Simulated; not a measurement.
MgF$_{2}$:
```cif
data_F4Mg2
_chemical_formula_sum 'Mg2 F4'
_space_group_name_H-M_alt 'P42/mnm'
_space_group_IT_number 136
_space_group_name_Hall '-P 4n 2n'
_cell_length_a 4.63953
_cell_length_b 4.63953
_cell_length_c 3.06349
_cell_angle_alpha 90.000
_cell_angle_beta 90.000
_cell_angle_gamma 90.000
loop_
_atom_site_label
_atom_site_type_symbol
_atom_site_symmetry_multiplicity
_atom_site_Wyckoff_symbol
_atom_site_fract_x
_atom_site_fract_y
_atom_site_fract_z
_atom_site_occupancy
Mg1 Mg 2 a 0.00000 0.00000 0.00000 1
F1 F 4 f 0.30343 0.30343 0.00000 1
```

Relaxed with PBEsol.

Q: Decompose the optical modes at the zone centre into irreducible representations, and say which are infrared and Raman allowed.

A: Point group 4/mmm: Γ_opt = A1g + A2g + A2u + B1g + 2B1u + B2g + Eg + 3Eu. Infrared: A2u, Eu. Raman: A1g, B1g, B2g, Eg.

Q: Assign frequencies (DFPT, the unnamed program at the PBEsol level (PAW); without the LO–TO term).

A: B1g 84, B1u 199, Eu 234, A2g 286, Eg 286, A2u 395, A1g 396, Eu 402, B1u 417, Eu 443, B2g 500 cm⁻¹.

Subscripts of B labels follow the axes of the standard setting.

Space group P4_2/mnm (rutile). The PBEsol relaxation kept the symmetry of its start; phonons on a q-mesh show no instability.

Potentials: the earlier of the program's two PAW sets. The files were generated under PBE; for other functionals the program regenerates the frozen cores, and for LDA and PBEsol the local potential too.
